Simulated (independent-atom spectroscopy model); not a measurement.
Calculated: specular X-ray reflectivity by Parratt recursion with Névot-Croce roughness and Henke factors; no beam divergence or background; θ is the grazing angle of incidence, not 2θ. Photon energy 8047.8 eV (λ = 1.5406 Å).

Q: A film of InP lies on Si (density 2.33 g/cm³, roughness 0.95 nm). What thickness, density and surface roughness give this curve?

(θ (°), log₁₀ R): (0.090, -0.02), (0.130, -0.04), (0.170, -0.05), (0.210, -0.08), (0.250, -0.14), (0.290, -0.35), (0.330, -1.15), (0.370, -1.25), (0.410, -1.39), (0.450, -1.99), (0.490, -2.10), (0.530, -1.96), (0.570, -2.19), (0.610, -2.67), (0.650, -2.66), (0.690, -2.52), (0.730, -2.68), (0.770, -3.06), (0.810, -3.14), (0.850, -2.99), (0.890, -3.06), (0.930, -3.34), (0.970, -3.52), (1.010, -3.41), (1.050, -3.40), (1.090, -3.57), (1.130, -3.79), (1.170, -3.78), (1.210, -3.73), (1.250, -3.81), (1.290, -3.99), (1.330, -4.07), (1.370, -4.04), (1.410, -4.06), (1.450, -4.18), (1.490, -4.30), (1.530, -4.32), (1.570, -4.32), (1.610, -4.38), (1.650, -4.49), (1.690, -4.55), (1.730, -4.56), (1.770, -4.60), (1.810, -4.67), (1.850, -4.75), (1.890, -4.78), (1.930, -4.81), (1.970, -4.86), (2.010, -4.93), (2.050, -4.98)

A: The curve was made with thickness 24.1 nm, density 4.37 g/cm³ and roughness 0.31 nm. In a fit the fringe spacing fixes the thickness, the fringe contrast, and the critical angle where the film's is the higher one, the density, and the decay at high angle the roughness. Three successive clear minima on this grid, from 0.97° to 1.33°, give λ/(2Δsin θ) ≈ 25 nm without a refraction correction.
